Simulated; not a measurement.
# Ra₂BrN (space group R-3m, from a cell of Ba2BrN)

Method: PBEsol, scalar-relativistic; no spin polarisation; PAW, 600 eV, 8×8×8 k-mesh, Gaussian smearing of 0.05 eV. The datasets are the program's generated set soft_2.

```
Ra Br N
1.0
     2.09647    1.21040    8.11400
    -2.09647    1.21040    8.11400
     0.00000   -2.42080    8.11400
Ra Br N
2 1 1
Cartesian
  0.0000 0.0000 5.5713
  0.0000 0.0000 18.7707
  0.0000 0.0000 0.0000
  0.0000 0.0000 12.1710
```

The start was a prototype's sites filled with these elements, not a measured cell.

The cell above was scaled in volume, and shape and atoms were relaxed at each volume within its symmetry. Energies are counted from the cell above.

The cell is relaxed to zero pressure at this level.

| V (Å³/atom) | ΔE (meV/atom) | P from the stress (GPa) |
| --- | --- | --- |
| 29.649 | 6.29 | 1.70 |
| 30.267 | 1.53 | 0.82 |
| 30.885 | 0.00 | 0.02 |
| 31.502 | 1.40 | -0.72 |
| 32.120 | 5.47 | -1.37 |

Problem. Do the energies and the pressures agree? Compare −ΔE/ΔV between neighbouring points (1 meV/Å³ = 0.1602 GPa) with the mean of their pressures.

Solution. 
```tsv
interval (Å³/atom)	−ΔE/ΔV (GPa)	mean P (GPa)
29.65 to 30.27	1.2	1.3
30.27 to 30.88	0.4	0.4
30.88 to 31.50	-0.4	-0.4
31.50 to 32.12	-1.1	-1.0
```
They differ by 0.02 GPa at most.

Problem. What do the two routes give for V0, B0 and B0′?

Solution. A third-order Birch–Murnaghan fit of the energies: V0 = 30.89 Å³/atom, B0 = 38 GPa, B0′ = 3.7. A polynomial of P in ln V, with B = −dP/d ln V at P = 0: V0 = 30.89 Å³/atom, B0 = 38 GPa, B0′ = 3.9.

B0·V0 = 38.0 GPa × 30.89 Å³ = 7.32 eV/atom sets the scale: near the minimum ΔE ≈ ½ B0 V0 x², with x = V/V0 − 1, and a pressure of 0.4 GPa squeezes the volume by about 1 %. At the ends of the curve: x = −4.0 % predicts 5.9 meV/atom and the run gives 6.3; x = +4.0 % predicts 5.8 meV/atom and the run gives 5.5. The curve is steeper than the parabola on the compressed side and flatter on the expanded side: the bulk modulus rises with pressure.

No spin–orbit coupling, a notable omission for heavy elements.

Wall times with 4 atoms in the input, where recorded: PBEsol single point, 16 s; PBEsol fixed-volume relaxation (4 runs), 20 to 22 s each. They ran on 4 threads (processor not recorded). The times give a sense of scale, and aren't a controlled comparison. The program was a development build.
